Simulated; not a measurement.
Monolayer Ta2CF2 (M2XT2 MXene (hcp sites)-type, P-3m1 in the vacuum cell, 5 atoms) under equal strain ε along x and y, atoms relaxed, the unnamed program at the PBE level (PAW). Strained cells keep size and symmetry, so buckling is not allowed; words on stability below refer to the unstrained layer.

```
ε (%)  tension xx (N/m)
-----  ----------------
-4               -18.74
-2                -8.56
0                  0.00
2                     ?
4                 12.71
```

**Question.** Fit the shown tensions and predict the withheld one.

**Answer.** A parabola gives σ = 0.02 + 392.9ε + (-1897)ε² N/m, whose slope estimates C11 + C12. At ε = 0.02 that is 7.12 N/m. The run itself gave 7.18 N/m.

The layer was typed in or built on a layer type; whether it exists free-standing was not checked. The PBE relaxation kept the symmetry of its start; whether a distortion lowers the energy is not shown. No spin polarisation was allowed. Spin–orbit coupling is left out wherever it is not named.

Potentials: the later of the program's two PAW sets.
